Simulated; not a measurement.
**CsTa2, settings compared**

Run with:

```bash
dft run input.yaml --threads 1 --pin off --max-ram 2560MiB --backend cpu --events-out ev --progress --plain --runs-dir out
```

The input file (plane waves):

```yaml
crystal:
  lattice:
    - [0.0, 4.400356, 4.400356]
    - [4.400356, 0.0, 4.400356]
    - [4.400356, 4.400356, 0.0]
  atoms:
    - { symbol: Cs, position: [0.0, 0.0, 0.0] }
    - { symbol: Cs, position: [0.25, 0.25, 0.25] }
    - { symbol: Ta, position: [0.625, 0.625, 0.625] }
    - { symbol: Ta, position: [0.125, 0.625, 0.625] }
    - { symbol: Ta, position: [0.625, 0.625, 0.125] }
    - { symbol: Ta, position: [0.625, 0.125, 0.625] }
  symmetry: { tolerance: 0.0003 }
kpoints:
  mp_grid: { grid: [4, 4, 4], shift: [0, 0, 0] }
magnetization:
  spin_polarized: false
scf:
  occupations: { method: fermi_dirac }
hamiltonian:
  pseudopotentials: { kind: paw }
  xc: pbe
basis:
  ecutwfc: 420
output:
  forces: true
  stress: true
  eigenvalues: true
  write_density: true
  write_potential: true
  elf: true
  volumetric_format: npy
```

Origin of the cell: a known structure type with other elements, at an estimated volume, so it need not be a known compound.

The smearing width isn't typed, so it takes its default of 0.1 eV.

Output of this run (shortened):

```
Pseudopotentials: kind: paw
Pseudopotential: Cs, paw, valence charge 9, recommended cutoff 420 eV (normal), Cs.paw
Pseudopotential: Ta, paw, valence charge 13, recommended cutoff 420 eV (normal), Ta.paw
Functional definition: PBE
  exchange = pbe_x(kappa = kappa, mu = beta*pi^2/3)
  correlation = pbe_c(beta = beta)
Crystal: 6 atoms, lattice volume = 170.409 Å³
Basis set: ecut = 420 eV, 3383 PW (Γ), exchange–correlation on 90×90×90 points (8 copies of the dense FFT grid, shifted against one another)
Bands: 42, of which v1, the nominal top of the filled ones, is band 35 counted from 1 (34 counted from 0)
Symmetry: 48 space group operations
Space group: Fd-3m (ITA 227), of the structure as read, at distance tolerance 1.7e-3 Å
k-points: 8 of 64
[… 4 lines left out …]
Initial density: superposition of atomic densities (neutral atoms: chi_scale 0, normalization atom), corrected by the library's trained network
Functional: x = pbe(κ = 0.804, μ = 0.219515), c = pbe(β = 0.066725)
SCF iter   1: F=—  HF=-51059.697599 eV  Δρ=5.34e-3  dr2=5.33e-2
SCF iter   2: F=—  HF=-51059.690107 eV  Δρ=3.08e-3  dr2=1.88e-2
SCF iter   3: F=—  HF=-51059.686015 eV  Δρ=3.69e-4  dr2=4.17e-4
SCF iter   4: F=—  HF=-51059.686000 eV  Δρ=1.26e-4  dr2=2.98e-5
SCF iter   5: F=—  HF=-51059.686122 eV  Δρ=2.67e-5  dr2=3.11e-6
SCF iter   6: F=—  HF=-51059.686121 eV  Δρ=7.98e-6  dr2=1.61e-7
SCF iter   7: F=-51059.686121 eV  HF=-51059.686121 eV  Δρ=1.47e-6  dr2=3.28e-9
SCF 1 converged in 7 iterations: F = -51059.686121 eV  dr2 = 3.28e-9
SCF converged after 7 iterations
Free energy (F): -51059.686121 eV
Harris-Foulkes:  -51059.686121 eV  (|F-HF|=8.95e-10)
Internal energy: -51059.301101 eV  (E = F + TS)
E sigma→0 (E₀):  -51059.493611 eV
Entropy (-TS):   -0.385021 eV (-64.170 meV/atom)
Fermi energy:    11.621711 eV
--- Per-component energies (eV) ---
  E_band       = -776.390800
  E_kinetic    = 1732.791788
  E_local      = -3894.330457  (includes V_loc(G=0)·N_el)
  E_nonlocal   = 119.198413
  E_hartree    = 1404.724427
  E_xc         = -1212.370510
  E_vxc        = -1056.226301  (∫ρ·V_xc dr)
  E_paw        = -43716.301082  (= ΣΔE_a)
  E_vpaw       = -487.272574  (= ΣTr[D̂ρ^β])
  E_aug_tail   = 0.000589  (compensation charges beyond the density's cutoff)
  E_ewald      = -5493.014269
  E_smearing   = -0.385021  (= −TS)
  Σ components = -51059.686121   (vs F -51059.686121, Δ=0.00e0)
--- Forces (eV/Å), atoms counted from 1 ---
  atom   1  Cs     0.000000    -0.000000    -0.000000
  atom   2  Cs     0.000000     0.000000    -0.000000
  atom   3  Ta     0.000000    -0.000000     0.000000
  atom   4  Ta     0.000000    -0.000000     0.000000
  atom   5  Ta    -0.000000    -0.000000     0.000000
  atom   6  Ta     0.000000    -0.000000    -0.000000
  max |Σ_I F_I| component: 5.78e-18 eV/Å
--- Stress (GPa, compression-positive) ---
       -5.402106      -0.000000       0.000000
       -0.000000      -5.402106       0.000000
       -0.000000       0.000000      -5.402106
  P = ⅓ Tr σ = -5.4021 GPa (-54.021 kbar)
```

The same input was run again with these changes:

1. `basis.ecutwfc` 420 → "500 eV"
2. `kpoints.mp_grid.grid` [4, 4, 4] → [3, 3, 3]; `basis.xc_grid` default → 4
3. `basis.ecutwfc` 420 → "800 eV"
4. `kpoints.mp_grid.grid` [4, 4, 4] → [1, 1, 1]; `scf.max_iter` default → 80

```
 run        end  SCF iterations  P (GPa)  max force component (eV/Å)  gap on mesh (eV)  moment (μB)  ΔE(σ→0) (meV/atom)
base  converged               7    -5.40                       0.000              none            –                   0
   1  converged               7    -5.40                       0.000              none            –               -0.32
   2  converged               7    -5.42                       0.000              none            –               -2.29
   3  converged               7    -5.40                       0.000              none            –               -0.58
   4  converged               8   -10.85                       0.000                 –            –             -528.17
```

Energies are compared only where functional, datasets, charge and starting cell are the same.

Not properties of the system: run 4 (one k-point for a small cell).

Caveats of the base run: no moments, though an odd count or open d shells may carry them; no spin-orbit coupling, though heavy elements are present; the k mesh is coarse if the cell is a metal.

The base run took 4.7 s on 1 thread of Arm Neoverse V2, with other jobs on the host, peak memory 0.42 GiB, from the program's own first density.
